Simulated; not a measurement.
**AcTe in the wurtzite structure**

Level of theory: DFT, PBE, scalar-relativistic, no spin polarisation; plane waves to 600 eV with PAW datasets, 8×8×4 k-mesh, Gaussian smearing of 0.05 eV; PAW files: the program's generated set soft_2.

```yaml
crystal:
  lattice:
    - [4.58950, 0.00000, 0.00000]
    - [-2.29475, 3.97462, 0.00000]
    - [0.00000, 0.00000, 10.36368]
  atoms:
    - { symbol: Ac, position: [0.66667, 0.33333, 0.96727] }
    - { symbol: Ac, position: [0.33333, 0.66667, 0.46727] }
    - { symbol: Te, position: [0.66667, 0.33333, 0.65793] }
    - { symbol: Te, position: [0.33333, 0.66667, 0.15793] }
```

This is a trial structure made by placing the elements on a prototype's sites, so it needn't be the stable form.

Cell and atoms are those of this level's equilibrium.

Path: Γ–M–K–Γ–A–L–H–A | L–M | H–K, with Γ = (0.000, 0.000, 0.000), M = (0.500, 0.000, 0.000), K = (0.333, 0.333, 0.000), A = (0.000, 0.000, 0.500), L = (0.500, 0.000, 0.500), H = (0.333, 0.333, 0.500) in reciprocal vectors of the calculation's cell.

Task: Is it a metal or an insulator, and if it has a gap, where are the band edges on this path?

Result: A metal: bands cross the Fermi level.

Levels between -4 and 4 eV from the Fermi level at the path's named points:
```tsv
point	below E_F (eV)	above E_F (eV)
Γ	-3.40 -2.22 -2.22 -1.93 -1.93 -0.78 -0.06	1.29 1.29 1.84 1.84 1.95 2.25 2.25 2.86 3.14 3.40 3.58 3.58 3.83 3.83
M	-3.86 -3.81 -2.89 -2.71 -2.50 -1.98 -0.42	0.14 1.08 1.61 2.04 2.20 2.85 3.28 3.38 3.55 3.60 3.69 3.72 3.80 3.83
K	-3.45 -3.43 -3.43 -2.90 -2.48 -2.48	0.48 0.49 0.86 0.86 1.43 2.44 2.44 2.94 2.94 3.32
A	-3.88 -3.88 -2.08 -2.08 -2.08 -2.08 -0.21 -0.21	1.52 1.52 1.52 1.52 2.04 2.04 2.82 2.82 2.82 2.82 3.03 3.03
L	-3.72 -3.72 -2.95 -2.95 -2.27 -2.27 -0.09 -0.09	1.24 1.24 2.48 2.48 2.87 2.87 3.48 3.48 3.64 3.64 3.78 3.78 3.93 3.93
H	-3.35 -3.35 -3.20 -3.20 -2.55 -2.55	0.46 0.46 0.72 0.72 2.15 2.15 2.36 2.36 3.84 3.84
```

A formal count (Ac³⁺, Te²⁻) leaves 1 electron a formula unit beyond the anions' closed shells. It goes into the bands above the anion p states, which fits the metal found.

No spin–orbit coupling, a notable omission for heavy elements.

Time and hardware: the PBE single point behind this (4 atoms in its input) took 3.4 min on 2 threads (processor not recorded). The program was a development build.
